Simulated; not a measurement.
**fluorite-structured RaBr₂, explained**

Level of theory: DFT, PBEsol, scalar-relativistic, no spin polarisation; plane waves to 600 eV with PAW datasets, Γ-centred 6×6×6 mesh, 0.05 eV Gaussian smearing; PAW files: the program's generated set soft_2.

The structure was built from a prototype; whether the compound forms in it isn't claimed.

The relaxed structure (symmetry read at 0.01 Å). The structure is cubic, space group Fm-3m (No. 225). Conventional cell: a = 7.774 Å, b = 7.774 Å, c = 7.774 Å, α = 90.00°, β = 90.00°, γ = 90.00°. Around Ra (site symmetry m-3m) lie 8 Br at 3.37 Å. Br (site symmetry -43m) has 4 Ra at 3.37 Å as nearest neighbours. (Neighbours are counted to 15 % beyond the shortest distance.)

Results at this level of theory:

```
Volume                                                : 39.16 Å³/atom
Band gap                                              : 4.28 eV
Smallest direct gap                                   : 4.41 eV
Formation energy from the elements (0 K, uncorrected) : -2.19 eV/atom
Bulk modulus (Birch–Murnaghan)                        : 26 GPa
Pressure derivative B0′                               : 4.7
Shear modulus (Hill)                                  : 9.6 GPa
Young's modulus                                       : 26 GPa
Poisson's ratio                                       : 0.34
Elastically stable                                    : yes
```

Should it be a metal or an insulator?

Formal charges Ra²⁺, Br⁻ balance and leave closed shells on every ion, so a band insulator is expected, and the gap is 4.28 eV.

What kind of gap is it?

It is indirect: 4.28 eV, against 4.41 eV for the smallest direct gap. Within 0.6 eV of the edges the projected states are 99 % Br 4p at the top of the valence band and 76 % Ra 7s at the bottom of the conduction band. Crossing the gap moves an electron from the anion's filled p shell to the metal's empty orbitals, as in ionic insulators.

What fixes the bond lengths?

Shannon's ionic radii give a check on the bond lengths: Ra²⁺ with 8 neighbours 1.48 Å + Br⁻ 1.96 Å (six-fold value) = 3.44 Å against a computed mean of 3.37 Å. Sums and bonds agree within 3 %, so ion sizes set the bond lengths.

How stiff is it, in energy terms?

B0·V0 = 26.4 GPa × 39.17 Å³ = 6.45 eV/atom sets the scale: near the minimum ΔE ≈ ½ B0 V0 x², with x = V/V0 − 1, and a pressure of 0.26 GPa squeezes the volume by about 1 %. At the ends of the curve: x = −4.0 % predicts 5.2 meV/atom and the run gives 5.7; x = +4.0 % predicts 5.1 meV/atom and the run gives 4.7. The lopsidedness is anharmonic: atoms resist being pushed together more than being pulled apart.

Which Debye temperature follows from the elastic moduli?

K = 26 GPa and G = 9.6 GPa (Hill). With a density of 5.454 g/cm³ (mean mass 128.6 u, 39.16 Å³/atom), K = 26.42 and G = 9.58 GPa from the unrounded constants, v_l = √((K + 4G/3)/ρ) = 2680 m/s and v_t = √(G/ρ) = 1330 m/s. The mean [(1/v_l³ + 2/v_t³)/3]^(−1/3) is 1490 m/s, and θ_D = (ħ/k_B)(6π²/V)^(1/3) v_m ≈ 130 K, with V the volume an atom.

Kohn–Sham gaps of semilocal functionals lie under measured ones, often by a third or more. These numbers lack spin–orbit coupling.

Wall-clock times with 3 atoms in the input, where recorded: PBEsol single point (5 runs), 1.1 to 4.9 s each; PBEsol elastic-constant run, 18 s. They ran on 4 threads of Arm Neoverse V2. Launch command: `dft run input.yaml --threads 4 --pin off --max-ram 4096MiB --backend cpu --events-out ev --progress --plain --runs-dir out`. Each time covers all that its run computed. The hosts were shared with other jobs. The program was a development build.
